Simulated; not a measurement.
Values for one crystal, relaxed and computed with PBEsol (plane waves, PAW); other levels are named.

- Volume per atom: 17.25 Å³
- Electronic character: metallic (no gap)
- Density of states at the Fermi level: 0.98 states/eV per atom (mean over ±0.08 eV)
- Formation energy from the elements (no fitted shifts): -0.49 eV/atom
- Bulk modulus (Birch–Murnaghan fit): 78.7 GPa
- Pressure derivative B′: 5.0
- Zone-centre stability: no imaginary mode at Γ

Q: Which of these materials gives this?
A) GaRu3C, anti-perovskite
B) Sc2C, R-3m (Sc on 6c, C on 3a)
C) TaC, rock salt
D) La2B, R-3m (La on 6c, B on 3a)

A: B, Sc2C, R-3m (Sc on 6c, C on 3a)

The start of the workflow was typed in or built on a structure type; neither database checked (COD, Materials Project) lists it. Whether it is the stable phase at ambient conditions was not checked. Symmetry was held in the PBEsol relaxation. The run is not spin-polarised. The references are the lowest solids computed at this level, not always the standard phases.

Potentials: the earlier of the program's two PAW sets. The files were generated under PBE; for other functionals the program regenerates the frozen cores, and for LDA and PBEsol the local potential too.
